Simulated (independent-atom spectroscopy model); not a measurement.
Simulated ion backscattering from a thin film (Rutherford cross sections with L'Ecuyer screening, mean atomic weights, no energy loss or resonances); ideal resolution, and atoms about as light as the ion give no peak. Conditions: 2 MeV ⁴He ions, scattering angle 170°.

Task: Which composition gives this spectrum?

```
energy (keV)  relative intensity
        1832               100.0
        1845                58.5
```

In this model the signal per atom, relative to the largest, is 0.855 for the peak at 1832, 1.00 for the peak at 1845.

A. Ta₃Au
B. Ta₂Au₃
C. TaAu
D. Ta₂Au

Result: D. Assignments: 1832 Ta, 1845 Au. Intensity over signal per atom gives Ta 100.0/0.855 ≈ 120, Au 58.5/1.00 ≈ 58, in the ratio 2 : 1.
